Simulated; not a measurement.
# Pressure against volume in Cr3N2

The structure comes from a proposed guess, relaxed at this level; another structure or a mixture of phases may lie lower.

Method: DFT PBE, scalar-relativistic, plane waves, PAW. Plane waves to 420 eV, a 12×12×6 mesh through Γ for the 10-atom cell and 0.10 eV Gaussian smearing; no spin polarisation.

```cif
data_structure
_symmetry_space_group_name_H-M 'P6_322'
_symmetry_Int_Tables_number 182
_cell_length_a 4.6593
_cell_length_b 4.6593
_cell_length_c 4.8246
_cell_angle_alpha 90.000
_cell_angle_beta 90.000
_cell_angle_gamma 120.000
_cell_volume 90.71
loop_
_atom_site_label
_atom_site_type_symbol
_atom_site_symmetry_multiplicity
_atom_site_Wyckoff_symbol
_atom_site_fract_x
_atom_site_fract_y
_atom_site_fract_z
_atom_site_occupancy
Cr1 Cr 6 g 0.33129 0.33129 0.50000 1
N1 N 2 c 0.33333 0.66667 0.25000 1
N2 N 2 b 0.00000 0.00000 0.75000 1
```

The cell was set to several volumes, with shape and atoms relaxed at each where symmetry leaves them free. Pressure is positive in compression, and energies count from the lowest row. No row has a gap on its mesh.

| row | V (Å³/atom) | P (GPa) | ΔE (meV/atom) |
| --- | --- | --- | --- |
| 1 | 7.982 | 51.52 | 155.5 |
| 2 | 8.254 | 35.30 | 82.3 |
| 3 | 8.526 | ? | ? |
| 4 | 8.799 | 9.90 | 8.1 |
| 5 | 9.071 | 0.00 | 0.0 |
| 6 | 9.343 | -8.38 | 7.4 |
| 7 | 9.615 | -15.48 | 28.0 |
| 8 | 9.978 | -23.25 | 72.4 |

**Question.** Find B = −V·ΔP/ΔV from rows 4 and 6 and from rows 1 and 2, and from the two its slope B′ and its value B0 at zero pressure.

**Answer.** Rows 4 and 6 give −(8.799 + 9.343)/2 × (-8.38 − (9.90))/(9.343 − 8.799) = 304.8 GPa at a mean pressure of 0.76 GPa. Rows 1 and 2 give −(7.982 + 8.254)/2 × (35.30 − (51.52))/(8.254 − 7.982) = 484.1 GPa at a mean pressure of 43.41 GPa. So B′ = (484.1 − 304.8)/(43.41 − (0.76)) = 4.20 and B0 = 304.8 − 4.20 × (0.76) = 301.6 GPa. A third-order Birch–Murnaghan fit to all the energies gives B0 = 303.2 GPa and B′ = 4.5.

**Question.** Estimate the pressure and energy of row 3.

**Answer.** From row 5, V0 = 9.071 × (1 + (0.00)/301.6) = 9.071 Å³/atom. Murnaghan's form P = (B0/B′)·[(V0/V)^B′ − 1] gives (301.6/4.20) × [(9.071/8.526)^4.20 − 1] = 21.34 GPa; the computed pressure is 21.56 GPa, so the estimate is off by -0.22 GPa. The work of compression from row 4, with the mean of the two pressures, gives ΔE = 8.1 + (21.34 + 9.90)/2 × (8.799 − 8.526)/160.2 × 1000 = 34.7 meV/atom (1 eV/Å³ = 160.2 GPa); the computed value is 34.4 meV/atom.

Trial moments died out on the coarse mesh, so the last step has no spin; another magnetic start might hold. All volumes keep the k mesh of the relaxed cell. A later test with randomly moved atoms came back to the same energy, though modes that don't fit the test's cell weren't probed.

Wall time of the runs with 10 atoms in the input, where recorded: PBE cell relaxation (2 runs), 34 to 69 s each; PBE fixed-volume relaxation (7 runs), 52 to 67 s each. They ran on one thread of AMD EPYC 9R45 (Zen 5). Launch command: `dft run input.yaml --threads 1 --pin off --max-ram 2560MiB --backend cpu --events-out ev --progress --plain --runs-dir out`. This isn't a like-for-like benchmark. The hosts were shared with other jobs. The program was a development build.
